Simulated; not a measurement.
HgBr:
```xyz
4
Lattice="-2.3682 2.3682 5.6387 2.3682 -2.3682 5.6387 2.3682 2.3682 -5.6387" Properties=species:S:1:pos:R:3 pbc="T T T"
Hg     0.0000     0.0000     9.9858
Hg     0.0000     0.0000     1.2915
Br     0.0000     0.0000     7.4153
Br     0.0000     0.0000     3.8620
```

This is the r²SCAN-relaxed structure. Cartesian axes are those of the cell as given.

All from plane-wave PAW r²SCAN, unless another level is named. Estimate the smallest direct gap on the standard path.

3.02 eV.

Give the band gap.

2.47 eV (indirect).

And the formation energy from the elements (no fitted shifts)?

-0.51 eV/atom.

Give the conduction-band minimum.

on the Γ–M line, 61 % of the way from Γ (2 equivalent valleys).

And the valence-band maximum?

off the standard path, at k = (-0.073, 0.359, 0.073).

Space group I4/mmm. The workflow started from a Materials Project entry (that database holds measured and hypothetical structures alike); the Crystallography Open Database files this formula in space group No. 139, but the cells were not matched. Whether it is the stable phase at ambient conditions was not checked. The r²SCAN relaxation kept the symmetry of its start; whether a distortion lowers the energy is not shown. A crystal of weakly bound molecules computed without a dispersion correction: the cell and the soft elastic constants depend strongly on that. The references are the lowest solids computed at this level, not always the standard phases. Spin–orbit coupling is left out wherever it is not named.

Potentials: the later of the program's two PAW sets.
